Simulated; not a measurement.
An input:

Input:
```yaml
crystal:
  lattice:
    - [0.0, 2.3558718544, 2.3558718544]
    - [2.3558718544, 0.0, 2.3558718544]
    - [2.3558718544, 2.3558718544, 0.0]
  atoms:
    - { symbol: Zr, position: [0.0, 0.0, 0.0] }
    - { symbol: C, position: [0.5, 0.5, 0.5] }
kpoints:
  mp_grid: { grid: [15, 15, 15] }
hamiltonian:
  xc: r2scan
  pseudopotentials: { kind: paw }
scf:
  occupations: { method: gaussian, width: 0.05 }
relax:
  f_tol: 0.01
  max_steps: 60
  cell: { stress_tol: 0.015 }
output: { eigenvalues: true }
```

Q: How many symmetry operations and irreducible k-points will the run report?

A: 48 operations, 120 of 3375 k-points.

Q: With a cutoff of 500 eV, how many plane waves at Γ?

A: 645.

It took around 13 core-seconds (rough) on shared server cores.

Space group Fm-3m (rock salt). Symmetry was held in the r²SCAN relaxation. No spin polarisation was allowed.

Potentials: the later of the program's two PAW sets.

The program is a plane-wave DFT code.
